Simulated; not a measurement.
In DFT-PBE+D3(BJ) with PAW potentials, BN in the hexagonal phase (P6_3mc; Pearson symbol hP12) relaxes to a = 2.506 Å, c = 19.799 Å. B on 2a has 3 nearest neighbours from 1.45 Å (trigonal planar); N on 2b has 3 nearest neighbours from 1.45 Å (trigonal planar); B on 2b has 3 nearest neighbours from 1.45 Å (trigonal planar); N on 2b has 3 nearest neighbours from 1.45 Å (trigonal planar). Its formation energy from the elements is -1.25 eV/atom, with no fitted shifts.

It is gapped at this level: 4.16 eV (indirect). The valence maximum lies on the K–Γ line, 7 % of the way from K and the conduction minimum at M (3 equivalent valleys). Electrons at the band edge weigh 0.26, 1.1, 2.7 mₑ (principal values).

An equation-of-state fit gives a bulk modulus of 27.9 GPa.

The start of the workflow was typed in or built on a structure type. Its sites differ from those of the usual phase in this space group: another stacking or structure type. The cell was relaxed with PBE+D3(BJ) under the symmetry of its start; whether a distortion lowers the energy is not shown. The references are the lowest solids computed at this level, not always the standard phases (solids in place of the gases).

Potentials: the later of the program's two PAW sets.
